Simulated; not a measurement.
Sm, first-principles data

Sm:
```xyz
4
Lattice="3.5621 0.0000 0.0000 -1.7811 3.0849 0.0000 0.0000 0.0000 11.5023" Properties=species:S:1:pos:R:3 pbc="T T T"
Sm     0.0000     0.0000     0.0000
Sm     0.0000     0.0000     5.7511
Sm     0.0000     2.0566     2.8756
Sm     1.7811     1.0283     8.6267
```
The run started spin-polarised and ended ferromagnetic.

Space group P6_3/mmc (No. 194), dhcp (α-La type); conventional cell a = 3.562 Å, b = 3.562 Å, c = 11.502 Å, α = 90.00°, β = 90.00°, γ = 120.00°.

Method: plane-wave PAW LDA. Geometry: relaxed at this level of theory. Other levels are named where they apply.

Cell and energy:

```json
{
  "volume_per_atom": "31.60 Å³",
  "density": "7.90 g/cm³"
}
```

Electronic structure:

```json
{
 "electronic_character": "metallic (no gap)",
 "Density of states at the Fermi level": "12 states/eV per atom (mean over ±0.08 eV)"
}
```

Magnetism:

```json
{
  "magnetic_order": "ferromagnetic",
  "net_moment": "6.37 μB per atom"
}
```

The workflow started from a Materials Project entry (that database holds measured and hypothetical structures alike); the Crystallography Open Database files this formula in space group No. 194, but the cells were not matched. It is not the phase usual at ambient conditions (space group No. 166). The cell was relaxed with LDA under the symmetry of its start; whether a distortion lowers the energy is not shown. Spin order of the final state: ferromagnetic, chosen from 3 collinear starts compared on coarse meshes (ties went to the first, and starts can fall back to one state), not a proven ground state. Caveat: open 4f shells can settle in a state that is not the lowest. No Hubbard U is applied. Axis ratios of metals converge slowly with the k-mesh, so a and c are less sure than the volume. Scalar-relativistic: spin–orbit coupling is off unless named, which matters more the heavier the elements.

Potentials: the later of the program's two PAW sets.
